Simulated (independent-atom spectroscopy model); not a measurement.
Simulated microprobe data: single-scattering Monte Carlo (8000 tracks, Dirac elastic cross sections, Joy-Luo stopping), k-ratios against notional pure-element standards, absorption on the way out, no fluorescence or Coster-Kronig feeding. H to Be give no line.

Question: At 15 keV and take-off angle 52.5° a compound of density 4.922 g/cm³ gives the k-ratios Rb Lα 0.149, Sn Lα 0.126, Te Lα 0.660. It holds only these elements. What is its simplest formula?

Answer: The composition follows by iterating the matrix correction: Rb₂SnTe₅, with mass fractions Rb 18.4 %, Sn 12.8 %, Te 68.8 %. The matrix corrections, mass fraction over k-ratio, are Rb 1.24, Sn 1.02, Te 1.04; the escaping fractions of the generated X-rays are Rb 0.62, Sn 0.89, Te 0.91.

Run: 0.74 s of CPU time on 1 thread of Intel(R) Xeon(R) Processor @ 2.60GHz (shared host), peak memory 0.87 GiB. The time includes the standards where they had not yet been cached.
